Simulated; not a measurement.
# BaBe₅H₁₀ and its competing phases

Theory: DFT PBE, scalar-relativistic, plane waves, PAW. Settings: cutoff 420 eV, Γ-centred meshes spaced at most about 0.3 Å⁻¹ (2π included), Gaussian smearing. No spin polarisation.

Energies over the elements count from the elements' standard structures at the same level (H₂ as a molecule), with no fitted energy shifts.

Temperature and zero-point effects are left out. With hydrogen, zero-point motion can shift formation energies by some tens of meV/atom.

The competitors are the elements and 2 reference phases of this chemical system (from databases or known types: BaH2, BeH2), relaxed at the same level; other known phases may be missing.

The candidate was reached from: a relaxed cell, shaken at random and relaxed again.

```
Ba Be H
1.0
     4.27543    0.00000    0.00000
    -0.06291    4.77831    0.00000
    -0.91791   -0.81589    8.16137
Ba Be H
1 5 10
Direct
  0.99140 0.52031 0.27978
  0.57427 0.95836 0.71482
  0.44756 0.76776 0.93253
  0.45326 0.23859 0.92287
  0.59459 0.02967 0.40679
  0.94168 0.99676 0.92234
  0.41459 0.70774 0.75712
  0.43056 0.23091 0.74795
  0.50054 0.88288 0.54069
  0.91372 0.95847 0.74666
  0.58331 0.51358 0.00166
  0.47626 0.83138 0.27166
  0.12281 0.76543 0.98352
  0.49869 0.31043 0.39488
  0.12826 0.25358 0.97444
  0.92849 0.03414 0.40230
```

Q: Where does it stand against these competitors?

A: Not stable. Its formation energy is -0.114 eV/atom. The lowest competing mixture at this composition is this:

```
phase    space group             source  share of atoms  ΔE_f (eV/atom)
   Be              -            element          0.0625           0.000
 BaH2  Pnma (No. 62)  Materials Project          0.1875          -0.511
 BeH2  Ibam (No. 72)  Materials Project          0.7500          -0.053
```

The mixture lies at -0.136 eV/atom, and the candidate lies 22 meV/atom above it (21 meV/atom from unrounded values). The candidate matches no cell in the subsets of the Crystallography Open Database and the Materials Project at hand. Such a margin is small enough for a metastable phase. Checks: phonons real on a 2×2×1 q mesh, imaginary between its points (to 10i cm⁻¹, which can come from the interpolation).
